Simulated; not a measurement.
Input file for the program:

Input:
```yaml
crystal:
  lattice:
    - [-2.473098711, 2.473098711, 7.9016133178]
    - [2.473098711, -2.473098711, 7.9016133178]
    - [2.473098711, 2.473098711, -7.9016133178]
  atoms:
    - { symbol: Ba, position: [0.3578181132, 0.3578181132, 0.0] }
    - { symbol: Ba, position: [0.6421818868, 0.6421818868, 0.0] }
    - { symbol: Hf, position: [0.0, 0.0, 0.0] }
    - { symbol: S, position: [0.5, 0.0, 0.5] }
    - { symbol: S, position: [0.0, 0.5, 0.5] }
    - { symbol: S, position: [0.8378805609, 0.8378805609, 0.0] }
    - { symbol: S, position: [0.1621194391, 0.1621194391, 0.0] }
kpoints:
  mp_grid: { grid: [8, 8, 8] }
  band_path:
    path:
      - [[0.0, 0.0, 0.0], [0.0, 0.0, 0.5], [0.25, 0.25, 0.25], [0.0, 0.5, 0.0], [0.0, 0.0, 0.0], [0.5, 0.5, -0.5], [0.2744901455, 0.7255098545, -0.2744901455]]  # Γ-X-P-N-Γ-M-S
      - [[-0.2744901455, 0.2744901455, 0.2744901455], [0.0, 0.0, 0.0]]  # S_0-Γ
      - [[0.0, 0.0, 0.5], [-0.048980291, 0.048980291, 0.5]]  # X-R
      - [[0.5, 0.5, -0.048980291], [0.5, 0.5, -0.5]]  # G-M
      - [VBM, CBM]
    npoints: 12
hamiltonian:
  xc: r2scan
  pseudopotentials: { kind: paw }
scf:
  n_extra_bands: 14
  convergence: { dr2_threshold: 0.0000000001 }
  occupations: { method: fixed }
checkpoint: { write: static.run }
output:
  forces: true
  stress: true
  eigenvalues: true
  cutoff_correction: 700 eV
  dos:
    e_range: [-15.0, 12.0]
    de: 0.05
    nscf_kmesh: { grid: [12, 12, 12] }
    projected: { site_lists: { cell: [Ba, Hf, S] } }
```

Output (shortened):

```
basis.fft_grid_basis auto: the FFT boxes are laid along the combinations [[1, 0, 1], [0, 1, 1], [0, 0, 1]] of the cell's own vectors, 4.946, 4.946 and 8.641 Å …
Pseudopotential: Ba, paw, valence charge 10
Pseudopotential: Hf, paw, valence charge 26
Pseudopotential: S, paw, valence charge 6
Functional definition: r2SCAN
Crystal: 7 atoms, lattice volume = 193.312 Å³
Basis set: ecut = 500 eV, 4861 PW (Γ), FFT grids on a1+a3, a2+a3, a3, exchange–correlation on 160×160×256 points (64 copies of the dense FFT grid, shifted against one another)
Bands: 49, of which v1, the nominal top of the filled ones, is band 35 counted from 1 (34 counted from 0)
Symmetry: 16 space group operations
Space group: I4/mmm (ITA 139), of the structure as read, at distance tolerance 5.8e-5 Å
k-points: 59 of 512
SCF iter   1: F=—  HF=-31300.803049 eV  |F-HF|=—  |Δ(HF+E_count)|=         —  Δρ=4.79e-3  dr2=4.36e-2  dr2_τ=6.48e-2  ethr=1.77e-3  ⟨swp⟩=4.5  Hψ=9730  notcnv=0  defer=654
preconditioner: auto → Resta (q_TF=auto, 2.303 Å⁻¹)
SCF iter   2: F=—  HF=-31300.924732 eV  |F-HF|=—  |Δ(HF+E_count)|=   1.22e-1  Δρ=2.70e-3  dr2=1.65e-2  dr2_τ=1.13e-3  ethr=6.23e-5  ⟨swp⟩=2.5  Hψ=5629  notcnv=0  defer=693
SCF iter   3: F=—  HF=-31300.922539 eV  |F-HF|=—  |Δ(HF+E_count)|=   2.19e-3  Δρ=1.47e-3  dr2=3.60e-3  dr2_τ=3.42e-4  ethr=2.36e-5  ⟨swp⟩=3.0  Hψ=4017  notcnv=0  defer=702
SCF iter   4: F=—  HF=-31300.922474 eV  |F-HF|=—  |Δ(HF+E_count)|=   6.48e-5  Δρ=3.35e-4  dr2=1.91e-4  dr2_τ=1.66e-5  ethr=5.14e-6  ⟨swp⟩=2.5  Hψ=4396  notcnv=0  defer=703
SCF iter   5: F=—  HF=-31300.922525 eV  |F-HF|=—  |Δ(HF+E_count)|=   5.07e-5  Δρ=8.32e-5  dr2=1.58e-5  dr2_τ=1.55e-6  ethr=2.72e-7  ⟨swp⟩=2.1  Hψ=3916  notcnv=0  defer=696
SCF iter   6: F=—  HF=-31300.922524 eV  |F-HF|=—  |Δ(HF+E_count)|=   9.45e-7  Δρ=2.33e-5  dr2=1.09e-6  dr2_τ=1.03e-7  ethr=2.25e-8  ⟨swp⟩=2.0  Hψ=4064  notcnv=0  defer=567
SCF iter   7: F=—  HF=-31300.922548 eV  |F-HF|=—  |Δ(HF+E_count)|=   2.45e-5  Δρ=4.49e-6  dr2=6.32e-8  dr2_τ=3.22e-9  ethr=1.56e-9  ⟨swp⟩=2.0  Hψ=4639  notcnv=0  defer=530
SCF iter   8: F=—  HF=-31300.922548 eV  |F-HF|=—  |Δ(HF+E_count)|=   4.29e-8  Δρ=1.15e-6  dr2=3.93e-9  dr2_τ=1.79e-10  ethr=9.02e-11  ⟨swp⟩=2.0  Hψ=4104  notcnv=0  defer=530
SCF iter  10: F=-31300.922548 eV  HF=-31300.922548 eV  |F-HF|=2.18e-11  |Δ(HF+E_count)|=  3.27e-11  Δρ=9.03e-8  dr2=1.68e-11  dr2_τ=5.43e-13  ethr=1.00e-12  ⟨swp⟩=15.6  Hψ=20123  notcnv=0
SCF 1 converged in 10 iterations: F = -31300.922548 eV  dr2 = 1.68e-11
NSCF: frozen V_eff on 30 k-points
NSCF: frozen V_eff on 30 k-points
NSCF: frozen V_eff on 30 k-points
NSCF: frozen V_eff on 30 k-points
NSCF: frozen V_eff on 2 k-points
NSCF: frozen V_eff on 7 k-points
NSCF: frozen V_eff on 7 k-points
NSCF: frozen V_eff on 7 k-points
NSCF: frozen V_eff on 7 k-points
NSCF: frozen V_eff on 3 k-points
NSCF: frozen V_eff on 125 k-points
NSCF: frozen V_eff on 163 k-points
SCF converged after 10 iterations
Free energy (F): -31300.922548 eV
Harris-Foulkes:  -31300.922548 eV  (|F-HF|=2.18e-11)
Internal energy: -31300.922548 eV  (E = F + TS)
E sigma→0 (E₀):  -31300.922548 eV
Estimated correction to a cutoff of 700 eV: -0.004450 eV
Fermi energy:    7.273300 eV
--- Per-component energies (eV) ---
  E_band       = -371.634836
  E_kinetic    = 1187.654781
  E_local      = -10267.749510  (includes V_loc(G=0)·N_el)
  E_nonlocal   = -1024.698534
  E_hartree    = 4662.426528
  E_xc         = -968.359224
  E_vxc        = -970.714095  (∫ρ·V_xc dr)
  E_paw        = -19892.253413  (= ΣΔE_a)
  E_vpaw       = 1332.659615  (= ΣTr[D̂ρ^β])
  E_aug_tail   = 0.000001  (compensation charges beyond the density's cutoff)
  E_vtau       = 46.359664  (kinetic-family band-sum trace: ∫τ·v_τ [+ j·A + Jᵃ·Aᵃ] dr)
  E_ewald      = -4997.966463
  E_core_change = 0.023287  (= ΣΔE_core)
  E_smearing   =  0.000000  (= −TS)
  E_closure    = 0.000000  (closes the sum)
  Σ components = -31300.922548   (vs F -31300.922548, Δ=0.00e0)
  [band-id]    e_kinetic+e_local+e_nonlocal+2·e_hartree+e_vxc+e_vpaw+e_augmentation_tail+e_vtau = -371.635023   (vs E_band -371.634836, Δ=-1.86e-4)
--- Forces (eV/Å), atoms counted from 1 ---
  atom   1  Ba     0.00000000     0.00000000    -0.00026683
  atom   2  Ba     0.00000000     0.00000000     0.00026683
  atom   3  Hf     0.00000000     0.00000000     0.00000000
  atom   4  S      0.00000000     0.00000000     0.00000000
  atom   5  S      0.00000000     0.00000000     0.00000000
  atom   6  S      0.00000000     0.00000000     0.00076699
  atom   7  S      0.00000000     0.00000000    -0.00076699
  max |Σ_I F_I| component: 1.08e-18 eV/Å
--- Stress (GPa, compression-positive) ---
        0.001025       0.000000       0.000000
        0.000000       0.001025       0.000000
        0.000000       0.000000      -0.004998
  P = ⅓ Tr σ = -0.0010 GPa (-0.010 kbar)
--- Band table (eV; the first three rows and the last of 59) ---
  k-point 0: bands = ["-56.2828", "-24.3453", "-24.3453", "-24.1799", "-20.1486", "-20.1286", "-6.2381", "-5.0421", "-5.0036", "-4.9247", "-4.9247", "-4.9091", "-4.9091", "-4.8457", "-4.7192", "-4.7192", "-4.6986", "-4.6922", "-4.6890", "-4.6738", "-4.6738", …
  k-point 1: bands = ["-56.2828", "-24.3473", "-24.3472", "-24.1798", "-20.1462", "-20.1282", "-6.1387", "-5.2484", "-5.1372", "-5.1364", "-4.9439", "-4.8901", "-4.7693", "-4.7273", "-4.6948", "-4.6913", "-4.6884", "-4.6814", "-4.6786", "-4.6110", "-4.5375", …
  k-point 2: bands = ["-56.2827", "-24.3521", "-24.3520", "-24.1795", "-20.1407", "-20.1271", "-5.8946", "-5.3735", "-5.3463", "-5.2175", "-4.9897", "-4.8856", "-4.7642", "-4.7398", "-4.6913", "-4.6898", "-4.6873", "-4.6810", "-4.6781", "-4.3432", "-4.2751", …
  k-point 58: bands = ["-56.2828", "-24.3453", "-24.3453", "-24.1799", "-20.1395", "-20.1377", "-6.2978", "-5.2168", "-4.9564", "-4.9564", "-4.8763", "-4.8763", "-4.8458", "-4.7195", "-4.7195", "-4.6922", "-4.6890", "-4.6852", "-4.6738", "-4.6738", "-4.4598", …
```

Cost: about 5 core-minutes (a rough figure) on shared cores.

The first step of the workflow began from a Materials Project structure, measured or hypothetical; the Crystallography Open Database copy checked does not list it. Its standing as an ambient phase is unchecked. The cell was relaxed with r²SCAN under the symmetry of its start; whether a distortion lowers the energy is not shown. The run is not spin-polarised. Spin–orbit coupling is left out wherever it is not named.

Potentials: the later of the program's two PAW sets.

The program is a plane-wave DFT code.
